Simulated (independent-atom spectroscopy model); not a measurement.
## Angle-resolved photoemission from 2.8 nm MoS₂ on Al₂O₃

Model calculation of the angle-resolved photoelectron peak ratio of a uniform film on a substrate, with effective attenuation lengths from TPP-2M inelastic mean free paths (nominal band gaps) corrected for elastic scattering by the single-scattering albedo, Dirac-Hartree-Slater cross sections, magic-angle geometry in the dipole approximation. Angles are from the surface normal. Film MoS₂ (4.83 g/cm³) on Al₂O₃ (3.95 g/cm³), photon energy 1253.6 eV, peaks Mo 3d5/2 (film) and O 1s (substrate).

Attenuation lengths: 1.71 nm for the film peak in the film, 1.27 nm for the substrate peak in the film and 1.62 nm in the substrate.

The ratio is R = R∞·[1 − exp(−d/(L_f cos θ))]/exp(−d/(L_s cos θ)), with L_f and L_s the first two lengths and R∞ = 0.5470 the ratio of the bulk signals, which holds the third.

```csv
emission angle (°),film/substrate ratio
0,3.98
10,4.14
20,4.70
30,5.90
40,8.53
45,11.1
50,15.5
55,23.9
```
